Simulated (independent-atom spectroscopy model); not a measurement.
# X-ray reflectivity of AlAs / CoSi₂ / NbN / GaAs

Calculated: specular X-ray reflectivity by Parratt recursion with Névot-Croce roughness and Henke factors; no beam divergence or background; θ is the grazing angle of incidence, not 2θ. Photon energy 6930.3 eV; layers from the top.

```tsv
layer	density (g/cm³)	thickness (nm)	roughness of its top (nm)
AlAs	3.64	2.81	0.94
CoSi₂	4.51	1.87	0.14
NbN	7.51	12.4	0.34
GaAs	5.32	substrate	0.93
```

```csv
θ (°),log₁₀ R
0.1,-0.01
0.15,-0.02
0.2,-0.02
0.25,-0.03
0.3,-0.05
0.35,-0.07
0.4,-0.18
0.45,-0.45
0.5,-1.09
0.55,-2.37
0.6,-2.78
0.65,-2.53
0.7,-2.64
0.75,-2.70
0.8,-2.74
0.85,-2.92
0.9,-3.33
0.95,-3.68
1,-3.37
1.05,-3.15
1.1,-3.13
1.15,-3.27
1.2,-3.56
1.25,-3.96
1.3,-4.22
1.35,-4.19
1.4,-4.17
1.45,-4.29
1.5,-4.53
1.55,-4.85
1.6,-5.16
1.65,-5.37
1.7,-5.49
1.75,-5.41
1.8,-5.17
1.85,-4.97
1.9,-4.85
1.95,-4.82
2,-4.85
2.05,-4.91
2.1,-4.97
2.15,-5.00
2.2,-5.00
2.25,-5.00
2.3,-5.02
2.35,-5.05
2.4,-5.10
2.45,-5.15
2.5,-5.19
2.55,-5.23
```

The reflectivity stays below one half from 0.45° on. Away from its ends the grid shows 4 minima deeper than 0.02 in log₁₀ R, and log₁₀ R is -5.2 at 2.55°.
